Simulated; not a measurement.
In the unnamed program at the PBEsol level (PAW), SnMo₃N in the anti-perovskite structure (Pm-3m) relaxes to a = 4.138 Å. Sn has 12 nearest neighbours from 2.93 Å (cuboctahedral); N has 6 nearest neighbours from 2.07 Å (octahedral). Against the elements it lies at -18 kJ/mol of atoms, with no fitted shifts.

Electronic character: metallic (no gap). Gap from PBEsol with spin–orbit coupling: none (metallic). The magnetic state found is non-magnetic (starting moments vanished).

An equation-of-state fit gives a bulk modulus of 2580 kbar. The relaxed-ion elastic constants in GPa are C11 = 506, C12 = 135, C44 = 79.2. The elastic constants imply a Debye temperature near 464 K. The highest mode at Γ lies at 516 cm⁻¹.

The start of the workflow was typed in or built on a structure type; neither database checked (COD, Materials Project) lists it. Its standing as an ambient phase is unchecked. The cell was relaxed with PBEsol under the symmetry of its start. At this level the phase is dynamically unstable (imaginary phonons). The workflow began spin-polarised and lost its moments. As this level gives no gap, shear constants depend on the k-mesh and smearing (Fermi–Dirac, 0.1 eV here). As this level gives no gap, phonon frequencies hold no LO–TO term and depend on the k-mesh and smearing (Fermi–Dirac, 0.1 eV here). The references are the lowest solids computed at this level, not always the standard phases (solids in place of the gases). Spin–orbit coupling is left out wherever it is not named.

Potentials: the earlier of the program's two PAW sets. The files were generated under PBE; for other functionals the program regenerates the frozen cores, and for LDA and PBEsol the local potential too.
